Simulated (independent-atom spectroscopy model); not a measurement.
Peak areas are calculated for a homogeneous solid (computed cross sections, dipole angular factors, TPP-2M paths, tabulated binding energies of the elements, no chemical shifts). The TPP-2M gap parameter is set to 0, which shortens the paths if the solid is an insulator. At this photon energy non-dipole terms are ignored and TPP-2M is extrapolated. Listed are full shells bound by more than 14 eV, with kinetic energy above 150 eV and area above 1 % of the strongest (a doublet is listed only if both partners pass the cuts on binding and kinetic energy, and then whole if its stronger partner passes 1 %); Auger lines and the 2s levels of N, O and F are left out, and shallow levels are bands in real solids. Conditions: photon energy 2984.3 eV, 60° between source and analyser; density 10.79 g/cm³.

Q: Every element of the compound shows at least one peak. Which elements are present, and in what ratio?

```csv
binding energy (eV),relative intensity
24.7,2.6
31.4,1.4
32.1,5.2
33.3,3.7
50.6,1.5
57.2,5.3
74.2,2.6
83.9,14.0
87.6,11.2
95.6,14.7
107.2,2.4
153.2,5.1
167.6,36.4
320.2,18.8
335.1,39.7
353.2,28.4
366.2,9.4
449.8,7.7
528.2,34.6
537.5,24.3
546.3,26.4
642.7,11.8
762.1,9.2
766.4,43.1
812.7,22.2
940.0,17.7
1409.0,87.6
1453.0,61.2
1812.0,43.1
2006.0,17.7
2206.0,10.6
2206.0,100.0
2291.0,65.1
```

In this model the signal per atom, relative to the largest, is 0.876 for the peak at 1409.0, 0.323 for the peak at 766.4, 1.00 for the peak at 2206.0.

A: Er₃Sb₄Au₃. Assignments: 24.7 Er 5p3/2, 31.4 Er 5p1/2, 32.1 Sb 4d5/2, 33.3 Sb 4d3/2, 50.6 Er 5s, 57.2 Au 5p3/2, 74.2 Au 5p1/2, 83.9 Au 4f7/2, 87.6 Au 4f5/2, 95.6 Sb 4p, 107.2 Au 5s, 153.2 Sb 4s, 167.6 Er 4d, 320.2 Er 4p3/2, 335.1 Au 4d5/2, 353.2 Au 4d3/2, 366.2 Er 4p1/2, 449.8 Er 4s, 528.2 Sb 3d5/2, 537.5 Sb 3d3/2, 546.3 Au 4p3/2, 642.7 Au 4p1/2, 762.1 Au 4s, 766.4 Sb 3p3/2, 812.7 Sb 3p1/2, 940.0 Sb 3s, 1409.0 Er 3d5/2, 1453.0 Er 3d3/2, 1812.0 Er 3p3/2, 2006.0 Er 3p1/2, 2206.0 Er 3s, 2206.0 Au 3d5/2, 2291.0 Au 3d3/2. Intensity over signal per atom gives Er 87.6/0.876 ≈ 100, Sb 43.1/0.323 ≈ 130, Au 100.0/1.00 ≈ 100, in the ratio 3 : 4 : 3.
